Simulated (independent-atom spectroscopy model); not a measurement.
**X-ray fluorescence of Tl₂MoO₄**

Material: Tl₂MoO₄, density 6.855 g/cm³ (from a cell in the Crystallography Open Database). Calculated with the Sherman equation for a thick sample under monochromatic light: primary fluorescence only, ideal detector. Only a fixed set of main lines is modelled (Kα, Kβ; from Sc Lℓ, Lη, Lα, Lβ1-4,6,15, Lγ1-3; from Gd Mα and Mβ, which are rough), and Siegbahn partners within 80 eV are merged at their weighted mean. Lines under 1 keV or 0.3 % are left out.

Conditions: 59.54 keV photons, incidence 90°, take-off 30° from the surface.

```tsv
energy (keV)	assignment	relative intensity	depth (μm)
2.270	Tl Mα1,2	2.0	0.86
2.293	Mo Lα1,2	0.57	0.88
2.362	Tl Mβ	1.3	0.94
8.953	Tl Lℓ	4.1	5.1
10.172	Tl Lα2	11.1	7.1
10.268	Tl Lα1	100.0	7.2
10.994	Tl Lη	1.9	8.6
11.812	Tl Lβ6	2.0	10
11.931	Tl Lβ4	17.6	10
12.213	Tl Lβ1	92.5	11
12.269	Tl Lβ2,15	32.9	11
12.390	Tl Lβ3	21.5	12
14.291	Tl Lγ1	12.8	7.6
14.625	Tl Lγ2	3.5	8.1
14.738	Tl Lγ3	3.2	6.1
17.374	Mo Kα2	42.0	8.0
17.479	Mo Kα1	81.3	8.1
19.601	Mo Kβ1,3	27.6	11
19.965	Mo Kβ2	4.4	11
```

The depth is the 1/e sampling depth of each line in this geometry.

Question: How do the shares of the listed intensity compare with the atomic fractions?

Answer: Tl: 66.3 % of the intensity, 28.6 % of the atoms; Mo: 33.7 % of the intensity, 14.3 % of the atoms. Excitation, fluorescence yield and absorption in the matrix differ from line to line. No peak is listed for O (not excited, outside the range or under the cut).
